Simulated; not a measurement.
GaAs:
```xyz
16
Lattice="6.9275 0.0000 0.0000 0.0000 6.9275 0.0000 0.0000 0.0000 6.9275" Properties=species:S:1:pos:R:3 pbc="T T T"
Ga     2.3696     2.3696     2.3696
Ga     4.5579     4.5579     4.5579
Ga     1.0942     4.5579     5.8333
Ga     5.8333     2.3696     1.0942
Ga     5.8333     1.0942     4.5579
Ga     1.0942     5.8333     2.3696
Ga     4.5579     5.8333     1.0942
Ga     2.3696     1.0942     5.8333
As     0.9696     0.9696     0.9696
As     5.9579     5.9579     5.9579
As     2.4941     5.9579     4.4334
As     4.4334     0.9696     2.4941
As     4.4334     2.4941     5.9579
As     2.4941     4.4334     0.9696
As     5.9579     4.4334     2.4941
As     0.9696     2.4941     4.4334
```

Relaxed with PBEsol. Special points in fractions of this cell's reciprocal vectors: Γ (0.000, 0.000, 0.000); X (0.000, 0.500, 0.000); M (0.500, 0.500, 0.000); R (0.500, 0.500, 0.500); X1 (0.500, 0.000, 0.000).

Question: List the band energies nearest the Fermi level at these points for DFT-PBEsol with spin–orbit coupling with PAW potentials.

Answer: In eV from the Fermi level; about four levels below and three above (degenerate sets whole), none deeper than 8.9 eV; points with the same levels are listed once.

```json
[
 {"k": "Γ", "below": "-0.51 -0.51 -0.21 -0.21", "above": "0.07 0.07 0.07 0.07"},
 {"k": "X", "below": "-0.80 -0.80 -0.80 -0.80", "above": "0.10 0.10 0.10 0.10"},
 {"k": "M", "below": "-1.33 -1.33 -1.33 -1.33", "above": "0.77 0.77 0.77 0.77"},
 {"k": "R", "below": "-2.44 -2.44 -2.44 -2.44 -2.44 -2.44", "above": "1.79 1.79 1.87 1.87 1.87 1.87 1.87 1.87"}
]
```

Space group Pa-3. The workflow started from a Materials Project entry (that database holds measured and hypothetical structures alike); the Crystallography Open Database copy checked does not list it. It is not the phase usual at ambient conditions (space group No. 216). The cell was relaxed with PBEsol under the symmetry of its start; whether a distortion lowers the energy is not shown. The Fermi level of a semimetal is unsure by some 0.05 eV on such meshes.

Potentials: the earlier of the program's two PAW sets. The files were generated under PBE; for other functionals the program regenerates the frozen cores, and for LDA and PBEsol the local potential too.
